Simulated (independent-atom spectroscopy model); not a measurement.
Sc₂Fe₃Ru: ion backscattering

Material: Sc₂Fe₃Ru, density 6.758 g/cm³ (from a DFT-relaxed cell). Calculated for a thin film: kinematic factor at the mean atomic weight, Rutherford cross section in the laboratory frame with L'Ecuyer screening, area = atoms × cross section. Energy loss, isotope splitting and nuclear resonances are left out, resolution is ideal, and atoms about as light as the ion give no peak.

Conditions: 1 MeV ⁴He ions, scattering angle 150°.

| energy (keV) | assignment | relative intensity | kinematic factor | cross section (b/sr) |
| --- | --- | --- | --- | --- |
| 717 | Sc | 43.4 | 0.7166 | 2.57 |
| 765 | Fe | 100.0 | 0.7649 | 3.96 |
| 863 | Ru | 95.3 | 0.8625 | 11.3 |
